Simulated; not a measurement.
**InGaO and its competing phases**

All numbers below come from an electronic-structure code, DFT PBE, scalar-relativistic, plane waves, PAW. Settings: cutoff 420 eV, Γ-centred meshes spaced at most about 0.3 Å⁻¹, and about 0.25 Å⁻¹ or finer for metals (2π included), Gaussian smearing. No spin polarisation.

The zero of energy is the elements' standard structures at the same level (O₂ as a molecule); no fitted shifts are applied.

All energies are static (0 K, no zero-point motion).

The competitors are the elements and 11 reference phases of this chemical system (from databases or known types, among them Ga2O, Ga2O3, GaO, In2O, In2O3, In3Ga, InGa, InGa3), relaxed at the same level; other known phases may be missing.

The candidate was reached from: random cell.

```cif
data_structure
_symmetry_space_group_name_H-M 'P4/mmm'
_symmetry_Int_Tables_number 123
_cell_length_a 4.1202
_cell_length_b 4.1202
_cell_length_c 4.1440
_cell_angle_alpha 90.000
_cell_angle_beta 90.000
_cell_angle_gamma 90.000
_cell_volume 70.35
loop_
_atom_site_label
_atom_site_type_symbol
_atom_site_symmetry_multiplicity
_atom_site_Wyckoff_symbol
_atom_site_fract_x
_atom_site_fract_y
_atom_site_fract_z
_atom_site_occupancy
In1 In 1 b 0.00000 0.00000 0.50000 1
Ga1 Ga 1 d 0.50000 0.50000 0.50000 1
O1 O 1 a 0.00000 0.00000 0.00000 1
```

The lowest competing mixture at this composition:

| phase | space group | source | share of atoms | ΔE_f (eV/atom) |
| --- | --- | --- | --- | --- |
| In | - | element | 0.3333 | -0.0017 |
| Ga | - | element | 0.1111 | -0.0013 |
| Ga2O3 | C2/m (No. 12) | Materials Project | 0.5556 | -1.823 |

The lowest database cells of In (-0.0017) and Ga (-0.0013) lie slightly below the reference, hence the non-zero entries.

Question: What are the hull's energy here, the candidate's formation energy and its margin?

Answer: The hull lies at -1.014 eV/atom, the weighted sum of the last column. The candidate has -0.103 eV/atom, which is 0.91 eV/atom above it. The candidate matches no cell in the subsets of the Crystallography Open Database and the Materials Project at hand. A phase this far over the hull is unlikely to be made.
